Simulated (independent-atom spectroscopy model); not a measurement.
Simulated: specular X-ray reflectivity by Parratt recursion with Névot-Croce roughness and Henke factors; no beam divergence or background; θ is the grazing angle of incidence, not 2θ. Photon energy 8047.8 eV (λ = 1.5406 Å).

Question: A film of Pt lies on Si (density 2.33 g/cm³, roughness 0.49 nm). What thickness, density and surface roughness give this curve?

(θ (°), log₁₀ R): (0.100, -0.02), (0.150, -0.03), (0.200, -0.04), (0.250, -0.05), (0.300, -0.07), (0.350, -0.09), (0.400, -0.12), (0.450, -0.17), (0.500, -0.24), (0.550, -0.37), (0.600, -0.58), (0.650, -0.94), (0.700, -1.52), (0.750, -2.67), (0.800, -2.51), (0.850, -2.00), (0.900, -1.87), (0.950, -1.90), (1.000, -2.04), (1.050, -2.28), (1.100, -2.64), (1.150, -3.20), (1.200, -4.03), (1.250, -3.70), (1.300, -3.29), (1.350, -3.13), (1.400, -3.10), (1.450, -3.16), (1.500, -3.29), (1.550, -3.50), (1.600, -3.77), (1.650, -4.07), (1.700, -4.29), (1.750, -4.30), (1.800, -4.22), (1.850, -4.17), (1.900, -4.17), (1.950, -4.23), (2.000, -4.33), (2.050, -4.47), (2.100, -4.63), (2.150, -4.78), (2.200, -4.91), (2.250, -4.99), (2.300, -5.04), (2.350, -5.08), (2.400, -5.13), (2.450, -5.20), (2.500, -5.28), (2.550, -5.38), (2.600, -5.49), (2.650, -5.60), (2.700, -5.70), (2.750, -5.80), (2.800, -5.88), (2.850, -5.96), (2.900, -6.04), (2.950, -6.12), (3.000, -6.21), (3.050, -6.31)

Answer: The curve was made with thickness 8.15 nm, density 18.51 g/cm³ and roughness 0.86 nm. In a fit the fringe spacing fixes the thickness, the fringe contrast, and the critical angle where the film's is the higher one, the density, and the decay at high angle the roughness. Three successive clear minima on this grid, from 0.75° to 1.75°, give λ/(2Δsin θ) ≈ 8.8 nm without a refraction correction.
